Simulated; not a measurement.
Method: PBEsol, scalar-relativistic; collinear spin; PAW, 420 eV, 10×10×10 k-mesh, Gaussian smearing of 0.05 eV. The datasets are the program's generated set soft_2.

A compound XAg3 has these computed properties.

```
Space group                                           : I4/mmm (No. 139)
Conventional cell                                     : a = 4.823 Å, b = 4.823 Å, c = 6.845 Å, α = 90.00°, β = 90.00°, γ = 90.00°
Volume                                                : 19.90 Å³/atom
Band gap                                              : zero (metallic)
Density of states at the Fermi level                  : 1.2 states/(eV·atom)
Magnetic state                                        : non-magnetic (the starting moments died out)
Site spin moments                                     : none
f electrons (orthogonalised atomic orbitals)          : X 1.65
Formation energy from the elements (0 K, uncorrected) : 0.23 eV/atom (unstable against the elements)
```

Sites: X on 2a, Ag on 2b, Ag on 4d.

**Question.** Which element is X?
A. Ra
B. Ac
C. Bi
D. Pa

**Answer.** D. X is Pa, so the compound is PaAg3.

The cell came from substitution into a structure type; no database entry of this phase was matched, which doesn't show that none exists.

Spin–orbit coupling, which matters for such heavy elements, is left out. The run wasn't fully tested for a lower electronic state. The starting moments died out; a magnetic state reached from other starts isn't excluded.

Cost: the run behind this (4 atoms in its input, 2 SCF iterations) took 45 s on 4 threads (processor not recorded). The program was a development build.
